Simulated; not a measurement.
A short materials screen. The layers that confine heat around a phase-change memory cell, and thermal barrier coatings, want the lowest attainable thermal conductivity.

The reference row is MgO. High-temperature limit of the Cahill–Pohl model. A layer 5 nm thick carries 2 GW/m².

Computed with a plane-wave PAW program. v_l, v_t, Young's modulus: PBE, elastic tensor, Hill average; volume per atom: PBE, relaxed cell; gap: PBE.

Runs started from generated cells: MgS (rock salt); MgO (cinnabar type, which relaxed to rock salt). Spin–orbit coupling is left out unless named; it moves the gap of BaO, RbCl, SrO by under 0.05 eV.

Definitions used: κ_min = k_B n^(2/3)(v_l + 2v_t)/2.48 = 0.5567 (v_l + 2v_t)/V^(2/3); drop = flux × thickness/κ_min; relative value = κ_min/κ_min,ref.

```
crystal                     v_l (km/s)  v_t (km/s)  V (Å³/atom)  Young's modulus (GPa)  E_g (eV)  κ_min (W/(m·K))  temperature drop (K)  κ_min (relative)
--------------------------  ----------  ----------  -----------  ---------------------  --------  ---------------  --------------------  ----------------
BaO (rock salt)                   4.44        2.45        21.64                   90.4      2.10       (withheld)            (withheld)        (withheld)
MgS (rock salt)                   7.39        4.45        17.88                    126      2.76            1.326                   7.5              0.51
NaF (rock salt)                   5.60        3.32        12.99                   72.6      6.09       (withheld)            (withheld)        (withheld)
RbCl (rock salt)                  3.02        1.69        37.58                   19.5      4.83       (withheld)            (withheld)        (withheld)
SrO (rock salt)                   5.68        3.35        17.53                    136      3.33            1.021                   9.8              0.40
MgO (rock salt), reference        9.36        5.80         9.62                    278      4.46            2.580                   3.9              1.00
```

Problem. Fill in the missing entries.

Solution. 
- RbCl: κ_min = 0.5567 × (3.02 + 2 × 1.69)/37.58^(2/3) = 0.318 W/(m·K); temperature drop: 2 GW/m² × 5 nm/0.318 = 31 K; relative κ_min: 0.318/2.580 = 0.12.
- BaO: κ_min = 0.5567 × (4.44 + 2 × 2.45)/21.64^(2/3) = 0.670 W/(m·K); temperature drop: 2 GW/m² × 5 nm/0.670 = 15 K; relative κ_min: 0.670/2.580 = 0.26.
- NaF: κ_min = 0.5567 × (5.60 + 2 × 3.32)/12.99^(2/3) = 1.233 W/(m·K); temperature drop: 2 GW/m² × 5 nm/1.233 = 8.1 K; relative κ_min: 1.233/2.580 = 0.48.

In order of relative κ_min, lowest first: RbCl (0.12 ± 0.0055), BaO (0.26 ± 0.012), SrO (0.40 ± 0.018), NaF (0.48 ± 0.021), MgS (0.51 ± 0.023), MgO (1.00 ± 0.044). The ± follows from allowances picked for this note (v_l 5 %, v_t 5 %, volume per atom 4 %), carried to first order and added in quadrature, each row's own inputs moving alone; ≈ joins neighbours closer than their two ± added in quadrature. At the edge of that rule, so that a last digit could turn the call: NaF and MgS, which count as apart by the κ_min values before the ratios are rounded. On this figure 5 of 5 candidates do clearly better than the reference.

κ_min estimates the floor for disordered forms near or above the Debye temperature; it is no prediction for the crystal, which as a rule conducts more, and far more where bonds are stiff. Only crystals with gaps over 1.2 eV at this level were drawn, so that electrons carry little heat when undoped. Where several phases of a formula are at hand, those over 0.1 eV/atom above the lowest were not drawn (by r²SCAN where it compared them, else by the largest value; a layered or molecular lowest phase counts only with a dispersion term); other phases could lie lower still. Crystals of Pb, Bi, Tl or Hg, those whose gap spin–orbit coupling moves by over 0.3 eV, and those of Te, I or Sb with no such test at hand were not drawn. Rows were sampled with a lean to familiar crystals, related or not, whatever their agreement with measurement; tables with many equal figures were not kept. Limits of the draw: no hydrogen; for moduli and speeds, an anisotropy index under 2.5, no layered crystals; no unfamiliar magnets, and cubic perovskites only if shown or known to be stable. As a rule kept out of such tables: 4f compounds, open-shell compounds run without a Hubbard term, cells found unstable in the tests at hand, cells close to a higher symmetry, and runs set to a pressure or over 12 % in volume from the crystal's fullest run.
